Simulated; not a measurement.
K2PdBr4:
```
K2PdBr4
1.0
    7.51238     0.00000     0.00000
    0.00000     7.51238     0.00000
    0.00000     0.00000     4.38349
K Pd Br
2 1 4
Direct
  0.00000   0.50000   0.50000
  0.50000   0.00000   0.50000
  0.00000   0.00000   0.00000
  0.76955   0.76955   0.00000
  0.23045   0.23045   0.00000
  0.23045   0.76955   0.00000
  0.76955   0.23045   0.00000
```

Relaxed with DFT-HSE06 with PAW potentials. Indices refer to the conventional cell of P4/mmm, a = b = 7.512 Å, c = 4.383 Å, α = β = γ = 90.00°.

Question: Simulate the powder diffraction pattern (neutron, λ = 1.5401 Å; lines above 1 %) up to 2θ = 90°.

Answer: Simulated powder pattern, neutron, λ = 1.5401 Å (kinematic, ideal powder, no thermal factors, coherent scattering alone; the 30 strongest lines at most, above 1 %, up to 2θ = 90°):

```json
[
 {"2θ (°)": "11.77", "d (Å)": "7.512", "I/Imax (%)": "37", "hkl": "(100)"},
 {"2θ (°)": "20.24", "d (Å)": "4.383", "I/Imax (%)": "50", "hkl": "(001)"},
 {"2θ (°)": "23.47", "d (Å)": "3.786", "I/Imax (%)": "19", "hkl": "(101)"},
 {"2θ (°)": "23.66", "d (Å)": "3.756", "I/Imax (%)": "19", "hkl": "(200)"},
 {"2θ (°)": "26.33", "d (Å)": "3.381", "I/Imax (%)": "34", "hkl": "(111)"},
 {"2θ (°)": "31.33", "d (Å)": "2.852", "I/Imax (%)": "100", "hkl": "(201)"},
 {"2θ (°)": "33.71", "d (Å)": "2.656", "I/Imax (%)": "85", "hkl": "(220)"},
 {"2θ (°)": "39.63", "d (Å)": "2.272", "I/Imax (%)": "49", "hkl": "(221)"},
 {"2θ (°)": "41.14", "d (Å)": "2.192", "I/Imax (%)": "32", "hkl": "(002)"},
 {"2θ (°)": "43.27", "d (Å)": "2.089", "I/Imax (%)": "21", "hkl": "(311)"},
 {"2θ (°)": "43.38", "d (Å)": "2.084", "I/Imax (%)": "17", "hkl": "(320)"},
 {"2θ (°)": "48.31", "d (Å)": "1.882", "I/Imax (%)": "28", "hkl": "(321)"},
 {"2θ (°)": "48.41", "d (Å)": "1.878", "I/Imax (%)": "41", "hkl": "(400)"},
 {"2θ (°)": "52.98", "d (Å)": "1.726", "I/Imax (%)": "26", "hkl": "(401)"},
 {"2θ (°)": "54.20", "d (Å)": "1.690", "I/Imax (%)": "74", "hkl": "(222)"},
 {"2θ (°)": "58.80", "d (Å)": "1.569", "I/Imax (%)": "53", "hkl": "(421)"},
 {"2θ (°)": "61.32", "d (Å)": "1.510", "I/Imax (%)": "19", "hkl": "(322)"},
 {"2θ (°)": "65.36", "d (Å)": "1.426", "I/Imax (%)": "51", "hkl": "(402)"},
 {"2θ (°)": "65.61", "d (Å)": "1.421", "I/Imax (%)": "18", "hkl": "(501)+(431)"},
 {"2θ (°)": "66.93", "d (Å)": "1.397", "I/Imax (%)": "16", "hkl": "(511)"},
 {"2θ (°)": "68.87", "d (Å)": "1.362", "I/Imax (%)": "27", "hkl": "(203)"},
 {"2θ (°)": "70.88", "d (Å)": "1.328", "I/Imax (%)": "20", "hkl": "(440)"},
 {"2θ (°)": "73.95", "d (Å)": "1.280", "I/Imax (%)": "18", "hkl": "(223)"},
 {"2θ (°)": "76.83", "d (Å)": "1.239", "I/Imax (%)": "14", "hkl": "(502)+(432)"},
 {"2θ (°)": "80.83", "d (Å)": "1.188", "I/Imax (%)": "30", "hkl": "(620)"},
 {"2θ (°)": "83.78", "d (Å)": "1.153", "I/Imax (%)": "14", "hkl": "(403)"},
 {"2θ (°)": "84.39", "d (Å)": "1.146", "I/Imax (%)": "18", "hkl": "(621)"},
 {"2θ (°)": "85.37", "d (Å)": "1.136", "I/Imax (%)": "32", "hkl": "(442)"},
 {"2θ (°)": "85.60", "d (Å)": "1.133", "I/Imax (%)": "21", "hkl": "(541)"},
 {"2θ (°)": "88.61", "d (Å)": "1.102", "I/Imax (%)": "32", "hkl": "(423)"}
]
```

The workflow started from a Materials Project entry (that database holds measured and hypothetical structures alike); the Crystallography Open Database files this formula in space group No. 123, but the cells were not matched. Its standing as an ambient phase is unchecked. Symmetry was held in the HSE06 relaxation; its stability against distortions is not shown here. The run is not spin-polarised.

Potentials: the later of the program's two PAW sets.
